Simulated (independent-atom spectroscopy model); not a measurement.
# LiCaPrTeO₆: ion backscattering

Material: LiCaPrTeO₆, density 5.391 g/cm³ (from a DFT-relaxed cell). Calculated for a thin film: kinematic factor at the mean atomic weight, Rutherford cross section in the laboratory frame with L'Ecuyer screening, area = atoms × cross section. Energy loss, isotope splitting and nuclear resonances are left out, resolution is ideal, and atoms about as light as the ion give no peak.

Input settings:

```yaml
task: "rbs"
elements: ["Li", "Ca", "Pr", "Te", "O"]
counts: [1, 1, 1, 1, 6]
density: 5.391   # g/cm^3
ion: "H"
ion_energy: 0.3   # MeV
scattering_angle: 150   # deg
```

Conditions: 0.3 MeV ¹H ions, scattering angle 150°.

| energy (keV) | assignment | relative intensity | kinematic factor | cross section (b/sr) |
| --- | --- | --- | --- | --- |
| 173.8 | Li | 0.26 | 0.5794 | 0.143 |
| 237.1 | O | 11.4 | 0.7903 | 1.05 |
| 273.1 | Ca | 11.8 | 0.9104 | 6.55 |
| 291.3 | Te | 78.1 | 0.9710 | 43.3 |
| 292.1 | Pr | 100.0 | 0.9737 | 55.4 |

Question: How do the shares of the listed intensity compare with the atomic fractions?

Answer: Pr: 49.6 % of the intensity, 10.0 % of the atoms; Te: 38.8 % of the intensity, 10.0 % of the atoms; Ca: 5.9 % of the intensity, 10.0 % of the atoms; O: 5.6 % of the intensity, 60.0 % of the atoms; Li: 0.1 % of the intensity, 10.0 % of the atoms. The Rutherford cross section grows roughly as Z².
